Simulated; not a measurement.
Crystals of one structure type (zinc blende) and one family of elements, relaxed and computed with DFT-LDA with PAW potentials.

```json
[
 {"crystal": "AlP", "gap (eV)": "1.42", "ε∞": "8.33"},
 {"crystal": "GaN", "gap (eV)": "1.96", "ε∞": "5.77"},
 {"crystal": "AlN", "gap (eV)": "3.25", "ε∞": "?"},
 {"crystal": "BN", "gap (eV)": "4.39", "ε∞": "4.57"}
]
```

Problem. Fit a straight line to ln ε∞ against ln E_g and predict the withheld value.

Solution. Least squares on the 3 shown rows: ln ε∞ = -0.49 × ln E_g + (2.206), with a scatter of 9 %. For AlN this gives 5.10. The run itself gave 4.54, which is lower than the line by somewhat more than the scatter.

All cells were relaxed under the symmetry of their starts (and spin orders); stability against distortions was not tested throughout. Scalar-relativistic: spin–orbit coupling is off unless named, which matters more the heavier the elements.

Potentials: the later of the program's two PAW sets.
